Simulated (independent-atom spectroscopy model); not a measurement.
## Mn₃NbO₈: ion backscattering

Material: Mn₃NbO₈, density 4.485 g/cm³ (from a DFT-relaxed cell). Calculated for a thin film: kinematic factor at the mean atomic weight, Rutherford cross section in the laboratory frame with L'Ecuyer screening, area = atoms × cross section. Energy loss, isotope splitting and nuclear resonances are left out, resolution is ideal, and atoms about as light as the ion give no peak.

Conditions: 1.5 MeV ⁴He ions, scattering angle 120°.

| energy (keV) | assignment | relative intensity | kinematic factor | cross section (b/sr) |
| --- | --- | --- | --- | --- |
| 695 | O | 25.6 | 0.4635 | 0.243 |
| 1205 | Mn | 100.0 | 0.8033 | 2.53 |
| 1318 | Nb | 89.6 | 0.8787 | 6.80 |
